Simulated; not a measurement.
ZrSe2 (CdI2 type)

```
CELL_PARAMETERS angstrom
      3.78848     0.00000     0.00000
     -1.89424     3.28092     0.00000
      0.00000     0.00000     6.18158
ATOMIC_POSITIONS crystal
  Zr 0.00000 0.00000 0.00000
  Se 0.33333 0.66667 0.25374
  Se 0.66667 0.33333 0.74626
```

This relaxed cell (volume V₀) is scaled evenly in all directions, its shape held. The atoms relax within the cell's symmetry.

These are r2SCAN+rVV10 (plane waves to 500 eV, PAW, scalar-relativistic) values and carry that method's errors. k mesh 11×11×6 (Γ-centred), Fermi-Dirac smearing 0.05 eV. The energy includes the smearing's −TS. Compression counts positive. With the shape held, the modulus is that of even scaling; a crystal free to change shape is softer. ZrSe2 is run without spin polarisation. ZrSe2 was relaxed with its symmetry unable to fall. The zero of ΔE is the relaxed starting cell.

```csv
V (Å³/atom),ΔE (meV/atom)
23.051,38.9
23.563,23.9
24.075,12.9
24.587,5.5
25.100,1.3
25.612,0.0
26.124,1.2
26.636,4.7
27.148,10.3
27.661,withheld
28.173,26.7
```

Q: Fit a third-order Birch-Murnaghan form (E₀, V₀, B₀, B₀′ free) to the given rows and predict ΔE at V = 27.661.

A: Least squares on the 10 given rows: ΔE = E₀ + (9V₀B₀/16)·y²·[2 + (B₀′ − 4)y], y = (V₀/V)^(2/3) − 1, with V₀ = 25.612 Å³/atom, B₀ = 39.98 GPa (160.2 GPa = 1 eV/Å³; the term in eV is multiplied by 1000), B₀′ = 4.62, E₀ = -0.02 meV/atom; root-mean-square residual 0.01 meV/atom. At 27.661 the fit gives 17.7 meV/atom; the calculation gives 17.7 meV/atom, the same to the digits shown. For the pressure the fit gives -2.58 GPa against the computed -2.57 GPa.

(A scan under strain: stresses follow from slopes of the energy per volume, elastic moduli from its curvatures.)
